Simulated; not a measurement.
Question: Write an input for a single-point calculation of RaSi with LDA (scalar-relativistic), a cutoff of 600 eV (density cutoff 5 times that), a Γ-centred 8×8×8 mesh and Gaussian smearing of 0.05 eV, without spin polarisation. Forces, stress and eigenvalues are wanted. The structure:
```
Ra Si
1.0
     4.2888479727    0.0000000000    0.0000000000
     0.0000000000    4.2888479727    0.0000000000
     0.0000000000    0.0000000000    4.2888479727
Ra Si
1 1
Direct
  0.0000000000 0.0000000000 0.0000000000
  0.5000000000 0.5000000000 0.5000000000
```

Answer: 
```yaml
crystal:
  lattice:
    - [4.2888479727, 0.0, 0.0]
    - [0.0, 4.2888479727, 0.0]
    - [0.0, 0.0, 4.2888479727]
  atoms:
    - { symbol: Ra, position: [0.0, 0.0, 0.0] }
    - { symbol: Si, position: [0.5, 0.5, 0.5] }
basis:
  ecutwfc: 600
  ecutrho_ratio: 5
kpoints:
  mp_grid: { grid: [8, 8, 8] }
hamiltonian:
  xc: lda
scf:
  occupations: { method: gaussian, width: 0.05 }
output:
  forces: true
  stress: true
  eigenvalues: true
```

Run as written, it has 24 valence electrons, 2601 plane waves at Γ, 48 symmetry operations and 35 irreducible k-points; it took 6 SCF iterations in all. 

This is a trial structure made by placing the elements on a prototype's sites, so it needn't be the stable form.

Cost: the LDA single point behind this (2 atoms in its input) took 2.6 s (wall time) on 4 threads (processor not recorded). The program was a development build.
